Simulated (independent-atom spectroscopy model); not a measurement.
X-ray reflectivity of CoSi₂ / InP

Calculated: specular X-ray reflectivity by Parratt recursion with Névot-Croce roughness and Henke factors; no beam divergence or background; θ is the grazing angle of incidence, not 2θ. Photon energy 8047.8 eV; layers from the top.

| layer | density (g/cm³) | thickness (nm) | roughness of its top (nm) |
| --- | --- | --- | --- |
| CoSi₂ | 4.56 | 3.73 | 0.25 |
| InP | 4.81 | substrate | 0.18 |

(θ (°), log₁₀ R): (0.100, -0.02), (0.150, -0.04), (0.200, -0.06), (0.250, -0.11), (0.300, -0.36), (0.350, -1.01), (0.400, -1.40), (0.450, -1.69), (0.500, -1.94), (0.550, -2.14), (0.600, -2.33), (0.650, -2.49), (0.700, -2.64), (0.750, -2.77), (0.800, -2.90), (0.850, -3.01), (0.900, -3.12), (0.950, -3.22), (1.000, -3.32), (1.050, -3.41), (1.100, -3.50), (1.150, -3.58), (1.200, -3.66), (1.250, -3.74), (1.300, -3.82), (1.350, -3.89), (1.400, -3.97), (1.450, -4.04), (1.500, -4.11), (1.550, -4.18), (1.600, -4.25), (1.650, -4.31), (1.700, -4.38), (1.750, -4.44), (1.800, -4.50), (1.850, -4.56), (1.900, -4.62), (1.950, -4.67), (2.000, -4.73), (2.050, -4.78)

The reflectivity stays below one half from 0.3° on. Away from its ends the grid shows no minima deeper than 0.02 in log₁₀ R, and log₁₀ R is -4.8 at 2.05°.
